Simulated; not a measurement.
# MoIr$_{3}$: computed property card

MoIr₃:
```yaml
crystal:
  lattice:
    - [3.84714, 0.00000, 0.00000]
    - [0.00000, 3.84714, 0.00000]
    - [0.00000, 0.00000, 3.84714]
  atoms:
    - { symbol: Ir, position: [0.00000, 0.50000, 0.50000] }
    - { symbol: Ir, position: [0.50000, 0.50000, 0.00000] }
    - { symbol: Ir, position: [0.50000, 0.00000, 0.50000] }
    - { symbol: Mo, position: [0.00000, 0.00000, 0.00000] }
```

Space group Pm-3m (No. 221), Cu3Au type; conventional cell a = 3.8471 Å, b = 3.8471 Å, c = 3.8471 Å, α = 90.00°, β = 90.00°, γ = 90.00°.

Method: plane-wave PAW PBEsol. Geometry: relaxed at this level of theory. Other levels are named where they apply.

Cell and energy:

```yaml
volume_per_atom: 14.23 Å³
density: 19.62 g/cm³
Formation energy from the elements (no fitted shifts): -0.28 eV/atom
```

Electronic structure:

```yaml
electronic_character: metallic (no gap)
Density of states at the Fermi level: 0.77 states/eV per atom (mean over ±0.08 eV)
Gap with spin–orbit coupling: none (metallic)
```

Mechanics:

```yaml
Bulk modulus (Birch–Murnaghan fit): 367 GPa
Pressure derivative B′: 4.8
Elastic constants (relaxed ions, GPa): C11 = 613, C12 = 245, C44 = 275
mechanical_stability: stable (all eigenvalues of C positive)
hill_bulk_and_shear_moduli: 368 and 234 GPa
Young's modulus: 579 GPa
Poisson's ratio: 0.24
debye_temperature_from_the_elastic_constants: 470 K
```

Phonons:

```yaml
highest_zone_centre_frequency: 163 cm⁻¹
zone_centre_stability: no imaginary mode at Γ
```

A made-up cell: these elements were put on the sites of a structure type; neither database checked (COD, Materials Project) lists it. COD files the formula under space group No. 194. Whether it is the stable phase at ambient conditions was not checked. Symmetry was held in the PBEsol relaxation. The run is not spin-polarised. As this level gives no gap, shear constants depend on the k-mesh and smearing (Fermi–Dirac, 0.1 eV here). As this level gives no gap, phonon frequencies hold no LO–TO term and depend on the k-mesh and smearing (Fermi–Dirac, 0.1 eV here). The references are the lowest solids computed at this level, not always the standard phases. Spin–orbit coupling is left out wherever it is not named.

Potentials: the earlier of the program's two PAW sets. The files were generated under PBE; for other functionals the program regenerates the frozen cores, and for LDA and PBEsol the local potential too.
